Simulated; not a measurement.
PtRhN$_{2}$ (R-3m), relaxed with r²SCAN (plane waves, PAW): a = b = 2.9219 Å, c = 18.5427 Å, α = β = 90.00°, γ = 120.00°.

- ΔH_f (eV/atom): 0.50

Q: The same phase is relaxed and computed with PBE in the same code. What are the cell and these values now?

A: a = b = 2.942 Å, c = 18.644 Å, α = β = 90.00°, γ = 120.00°.

- ΔH_f (eV/atom) = 0.58

Typed or built starts, not in the databases checked: PtRhN2, R-3m (Rh on 3b, Pt on 3a, N on 6c). Began spin-polarised and lost the moments: PtRhN2, R-3m (Rh on 3b, Pt on 3a, N on 6c) with r²SCAN; PtRhN2, R-3m (Rh on 3b, Pt on 3a, N on 6c) with PBE. All cells were relaxed under the symmetry of their starts (and spin orders); stability against distortions was not tested throughout. Scalar-relativistic: spin–orbit coupling is off unless named, which matters more the heavier the elements.

Potentials: the earlier of the program's two PAW sets. The files were generated under PBE; for other functionals the program regenerates the frozen cores, and for LDA and PBEsol the local potential too.

The program is a plane-wave DFT code.

Formation energies count from the lowest solids of the elements computed at the same level, not from gases.
